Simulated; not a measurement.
Input file of a DFT run on ThTaN3 with the program:

```yaml
crystal:
  lattice:
    - [-2.9078411523, 4.0964816248, 2.897095895]
    - [2.9078411523, -4.0964816248, 2.897095895]
    - [2.9078411523, 4.0964816248, -2.897095895]
  atoms:
    - { symbol: "N", position: [0.1471161627, 0.3971161627, 0.75] }
    - { symbol: "N", position: [0.8528838373, 0.6028838373, 0.25] }
    - { symbol: "N", position: [0.3107679354, 0.5, 0.3107679354] }
    - { symbol: "N", position: [0.6892320646, 0.0, 0.1892320646] }
    - { symbol: "N", position: [0.6892320646, 0.5, 0.6892320646] }
    - { symbol: "N", position: [0.3107679354, 0.0, 0.8107679354] }
    - { symbol: Ta, position: [0.5, 0.5, 0.0] }
    - { symbol: Ta, position: [0.0, 0.5, 0.5] }
    - { symbol: Th, position: [0.27386209, 0.02386209, 0.25] }
    - { symbol: Th, position: [0.72613791, 0.97613791, 0.75] }
basis:
  ecutwfc: 420
  ecutrho_ratio: 4
kpoints:
  mp_grid: { grid: [4, 4, 4] }
hamiltonian:
  xc: pbesol
scf:
  occupations: { method: gaussian, width: 0.05 }
output:
  forces: true
  stress: true
  eigenvalues: true
relax:
  f_tol: 0.04
  max_steps: 40
  cell: { stress_tol: 0.4, fix: [volume] }
```

Launched as:
```sh
dft run input.yaml --threads 8 --pin off --max-ram 12288MiB --backend cpu --events-out ev --progress --plain --runs-dir out
```

The chain of runs began from a structure of the Materials Project database, expanded in volume; all values here are this work's own. Such entries can be computed or ordered models and not known phases.

Task: Predict the main results.

Result: Energy lowered by 1.1 meV/atom, pressure -15.3 GPa, gap on the mesh 0.37 eV (PBEsol, scalar-relativistic).

Output, machine lines left out:

```
Pseudopotentials: kind: paw
Pseudopotential: N, paw, valence charge 5, recommended cutoff 420 eV (normal), N.paw
Pseudopotential: Ta, paw, valence charge 13, recommended cutoff 420 eV (normal), Ta.paw
Pseudopotential: Th, paw, valence charge 12, recommended cutoff 420 eV (normal), Th.paw
Crystal: 10 atoms, lattice volume = 138.040 Å³
Basis set: ecut = 420 eV, 2733 PW (Γ), exchange–correlation on 80×80×80 points (8 copies of the dense FFT grid, shifted against one another)
Bands: 50, of which v1, the nominal top of the filled ones, is band 40 counted from 1 (39 counted from 0)
Symmetry: 8 space group operations
Space group: Imma (ITA 74), of the structure as read, at distance tolerance 5.2e-5 Å
k-points: 18 of 64
Initial density: superposition of atomic densities (neutral atoms: chi_scale 0, normalization atom), corrected by the library's trained network
Initial wavefunctions: pseudopotential atomic-orbital guess
Functional: x = pbesol(κ = 0.804, μ = 0.12346), c = pbesol(β = 0.046)
```

```
SCF iter   1: F=—  HF=-48011.259295 eV  |F-HF|=—  |Δ(HF+E_count)|=         —  Δρ=1.19e-2  dr2=1.90e-1
SCF iter   2: F=—  HF=-48011.224260 eV  |F-HF|=—  |Δ(HF+E_count)|=   3.50e-2  Δρ=3.57e-3  dr2=1.57e-2
SCF iter   3: F=—  HF=-48011.222271 eV  |F-HF|=—  |Δ(HF+E_count)|=   1.99e-3  Δρ=1.85e-3  dr2=3.40e-3
SCF iter   4: F=—  HF=-48011.222162 eV  |F-HF|=—  |Δ(HF+E_count)|=   1.08e-4  Δρ=4.17e-4  dr2=2.57e-4
SCF iter   5: F=—  HF=-48011.222153 eV  |F-HF|=—  |Δ(HF+E_count)|=   9.13e-6  Δρ=1.88e-4  dr2=5.67e-5
SCF iter   6: F=—  HF=-48011.222147 eV  |F-HF|=—  |Δ(HF+E_count)|=   5.85e-6  Δρ=4.27e-5  dr2=2.93e-6
SCF iter   7: F=—  HF=-48011.222148 eV  |F-HF|=—  |Δ(HF+E_count)|=   6.63e-7  Δρ=1.05e-5  dr2=1.67e-7
SCF iter   8: F=-48011.222148 eV  HF=-48011.222148 eV  |F-HF|=8.00e-10  |Δ(HF+E_count)|=   5.80e-8  Δρ=1.54e-6  dr2=4.84e-9
SCF 1 converged in 8 iterations: F = -48011.222148 eV  dr2 = 4.84e-9
relax step   1: F+E_penalty+E_count = -48011.22214805 eV  Δ(F+E_penalty+E_count) = +0.000e0 eV  max|allowed force component| = 2.908e-1 eV/Å  Δτ_max = 0.0000 Å  P = -14.808 GPa  Ω = 138.040 Å³  fix = [volume]  reactions: volume -14.808 GPa  (8 SCF iters, dr2 threshold 1.00e-7 eV, accepted)
...
SCF 2 converged in 7 iterations: F = -48011.191458 eV  dr2 = 9.19e-8
SCF 3 converged in 8 iterations: F = -48011.233478 eV  dr2 = 9.11e-10
...
SCF iter   1: F=—  HF=-48011.233452 eV  |F-HF|=—  |Δ(HF+E_count)|=         —  Δρ=4.83e-5  dr2=1.41e-7
SCF iter   2: F=—  HF=-48011.233459 eV  |F-HF|=—  |Δ(HF+E_count)|=   6.66e-6  Δρ=2.47e-5  dr2=3.79e-8
SCF iter   3: F=-48011.233460 eV  HF=-48011.233460 eV  |F-HF|=5.17e-10  |Δ(HF+E_count)|=   1.01e-6  Δρ=8.44e-7  dr2=8.07e-10
SCF 4 converged in 3 iterations: F = -48011.233460 eV  dr2 = 8.07e-10
```

```
SCF converged after 3 iterations
Free energy (F): -48011.233460 eV
E sigma→0 (E₀):  -48011.233460 eV
Fermi energy:    14.561916 eV
--- Forces (eV/Å), atoms counted from 1 ---
  atom   1  N      0.00000000     0.00000000    -0.02957707
  atom   2  N      0.00000000     0.00000000     0.02957707
  atom   3  N      0.00000000    -0.03379460     0.00000000
  atom   4  N      0.00000000     0.03379460     0.00000000
  atom   5  N      0.00000000     0.03379460     0.00000000
  atom   6  N      0.00000000    -0.03379460     0.00000000
  atom   7  Ta     0.00000000     0.00000000     0.00000000
  atom   8  Ta     0.00000000     0.00000000     0.00000000
  atom   9  Th     0.00000000     0.00000000    -0.02953852
  atom  10  Th     0.00000000     0.00000000     0.02953852
--- Stress (GPa, compression-positive) ---
      -15.124572       0.000000       0.000000
        0.000000     -15.343714       0.000000
        0.000000       0.000000     -15.419173
  P = ⅓ Tr σ = -15.2958 GPa (-152.958 kbar)
--- Relaxed structure (3 steps of the walk, 2 accepted, 1 SCFs on fresh bases) ---
  F+E_penalty+E_count = -48011.23345975 eV   max|allowed force component| = 3.379e-2 eV/Å   (the final SCF, on the basis selected at the relaxed cell)
  cell:  # Å, volume = 138.0399 Å³
    - [-2.90161, 4.08495, 2.91151]
    - [2.90161, -4.08495, 2.91151]
    - [2.90161, 4.08495, -2.91151]
  atoms:
    - { symbol: N, position: [0.14685, 0.39685, 0.75] }
    - { symbol: N, position: [0.85315, 0.60315, 0.25] }
    - { symbol: N, position: [0.31027, 0.5, 0.31027] }
    - { symbol: N, position: [0.68973, 0.00000, 0.18973] }
    - { symbol: N, position: [0.68973, 0.5, 0.68973] }
    - { symbol: N, position: [0.31027, 0.00000, 0.81027] }
    - { symbol: Ta, position: [0.50000, 0.50000, 0.00000] }
    - { symbol: Ta, position: [0.00000, 0.50000, 0.50000] }
    - { symbol: Th, position: [0.26953, 0.01953, 0.25000] }
    - { symbol: Th, position: [0.73047, 0.98047, 0.75000] }
```

Run time: 6.5 s on 8 threads of Arm Neoverse V2 (shared host), peak memory 0.74 GiB.

Absolute energies hang on the potentials; compare differences alone.

Spin–orbit coupling, which matters for such heavy elements, is left out. The k-mesh is coarse, so small energy differences aren't converged.
